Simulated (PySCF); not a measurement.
A molecule has these computed properties:

* **mean static polarisability (PBE0/def2-TZVP, PySCF; gas phase, geometry PBE-D3(BJ)/def2-SVP)**: 82.9 bohr³
* **orbital gap (PBE0/def2-TZVP, PySCF; gas phase, geometry PBE-D3(BJ)/def2-SVP)**: 5.37 eV
* **mean static polarisability (PBE/def2-TZVP, PySCF; gas phase, geometry PBE-D3(BJ)/def2-SVP)**: 84.9 bohr³
* **dipole moment (PBE0/def2-TZVP, PySCF; gas phase, geometry PBE-D3(BJ)/def2-SVP)**: 1.50 D
* **highest occupied level (PBE0/def2-TZVP, PySCF; gas phase, geometry PBE-D3(BJ)/def2-SVP)**: -5.66 eV
* **highest occupied level (PBE/def2-TZVP, PySCF; gas phase, geometry PBE-D3(BJ)/def2-SVP)**: -4.70 eV
* **orbital gap (PBE/def2-TZVP, PySCF; gas phase, geometry PBE-D3(BJ)/def2-SVP)**: 3.46 eV
* **dipole moment (PBE/def2-TZVP, PySCF; gas phase, geometry PBE-D3(BJ)/def2-SVP)**: 1.39 D

Task: To which candidate do these values belong?
(A) C2H8SeSi (SMILES C[SiH](C)[SeH])
(B) C6H10 (SMILES C=C=C(C)CC)
(C) CH4ClFO2Si (SMILES CO[Si](O)(F)Cl)
(D) C5H6Se (SMILES C=C1CC=C[Se]1)

Result: D, C5H6Se (SMILES C=C1CC=C[Se]1). The others differ: C2H8SeSi (SMILES C[SiH](C)[SeH]) has orbital gap 5.06 eV (PBE/def2-TZVP, PySCF; gas phase, geometry r2SCAN-D4/def2-SVP) and highest occupied level -5.64 eV (PBE/def2-TZVP, PySCF; gas phase, geometry r2SCAN-D4/def2-SVP); CH4ClFO2Si (SMILES CO[Si](O)(F)Cl) has orbital gap 6.78 eV (PBE/def2-TZVP, PySCF; gas phase, geometry PBE0-D3(BJ)/def2-SVP) and highest occupied level -7.33 eV (PBE/def2-TZVP, PySCF; gas phase, geometry PBE0-D3(BJ)/def2-SVP); C6H10 (SMILES C=C=C(C)CC) has orbital gap 5.22 eV (PBE/def2-TZVP, PySCF; gas phase, geometry TPSSh-D3(BJ)/def2-SVP) and orbital gap 7.38 eV (PBE0/def2-TZVP, PySCF; gas phase, geometry TPSSh-D3(BJ)/def2-SVP).
